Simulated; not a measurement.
**Polymorphs of HfW**

Method: DFT PBE, scalar-relativistic, plane waves, PAW. All cells share a 420 eV cutoff and Γ-centred k meshes spaced at most about 0.3 Å⁻¹ (about 0.25 or finer for metals, 2π included). No spin polarisation.

Formation energies are uncorrected and refer to the elements' standard structures at the same level.

Temperature and zero-point effects are left out. Only the structures computed here compete, so a lower one can exist. The k mesh leaves some 4 meV/atom of noise in the energy of each metallic cell. These runs have no spin–orbit coupling, which can matter for Hf and W.

Invented guesses were relaxed alike, and ends that match in structure were merged. ΔE counts from the first row. Coordination counts all near atoms (those within 1.25 times the shortest distance at each site; a plus sign parts nearer from farther groups; a slash parts the counts of unlike sites). The ends were matched against large subsets of the Crystallography Open Database and the Materials Project, so a missing match doesn't prove that a structure is unreported.

| # | reached from | type and space group | atoms | Å³/atom | coordination | ΔE (meV/atom) | gap on mesh (eV) | in databases |
| --- | --- | --- | --- | --- | --- | --- | --- | --- |
| 1 | NaTl (B32) type (Fd-3m) | NaTl (B32), Fd-3m (No. 227) | 4 | 18.4 | Hf 8+6, W 8+6 | 0 | 0.00 | no match |
| 2 | VFe type (Cmmm) | Cmmm (No. 65) | 2 | 18.4 | Hf 8+6, W 8+6 | 44 | 0.00 | no match |
| 3 | ZrSi type (Cmcm) | Cmcm (No. 63) | 4 | 19.6 | Hf 13, W 2+7 | 205 | 0.00 | no match |
| 4 | litharge type (P4/nmm), changed on relaxing | CuAu (L1_0), P4/mmm (No. 123) | 2 | 18.8 | Hf 12, W 12 | 207 | 0.00 | no match |
| 5 | LiPd type (P-6m2) | P-6m2 (No. 187) | 2 | 18.8 | Hf 12, W 12 | 330 | 0.00 | no match |
| 6 | CoSn type (P6/mmm) | CoSn, P6/mmm (No. 191) | 6 | 22.1 | Hf 10, W 6/6+3 | 1167 | 0.00 | no match |
| 7 | ordered superstructure of diamond | zinc blende, F-43m (No. 216) | 2 | 29.0 | Hf 4, W 4 | 2751 | 0.00 | no match |

The lowest: Space group Fd-3m (No. 227), cubic, a = 6.651 Å. Hf has 4 Hf at 2.88 Å, 4 W at 2.88 Å and 6 W at 3.33 Å; W is surrounded by 4 Hf at 2.88 Å, 4 W at 2.88 Å and 6 Hf at 3.33 Å. Its energy over the elements is +0.15 eV/atom. It can't be a ground state, since the elements alone are lower. An observed structure of this formula, if there is one, may be missing.

```cif
data_structure
_symmetry_space_group_name_H-M 'Fd-3m:1'
_symmetry_Int_Tables_number 227
_cell_length_a 6.6512
_cell_length_b 6.6512
_cell_length_c 6.6512
_cell_angle_alpha 90.000
_cell_angle_beta 90.000
_cell_angle_gamma 90.000
_cell_volume 294.23
loop_
_atom_site_label
_atom_site_type_symbol
_atom_site_symmetry_multiplicity
_atom_site_Wyckoff_symbol
_atom_site_fract_x
_atom_site_fract_y
_atom_site_fract_z
_atom_site_occupancy
Hf1 Hf 8 a 0.50000 0.00000 0.50000 1
W1 W 8 b 0.00000 0.00000 0.50000 1
```

The second: Space group Cmmm (No. 65), orthorhombic, a = 3.327 Å, b = 4.748 Å, c = 4.668 Å. Hf is surrounded by 4 W at 2.87 Å, 4 Hf at 2.90 Å, 2 Hf at 3.33 Å and 4 W at 3.33 Å; W is surrounded by 4 Hf at 2.87 Å, 4 W at 2.90 Å, 2 W at 3.33 Å and 4 Hf at 3.33 Å. Counting all near atoms, the first and the second both have Hf 8+6, W 8+6. Cells relaxed within their symmetry can be saddle points. Some types were kept out of the candidates beforehand, so the set may lack a known form.
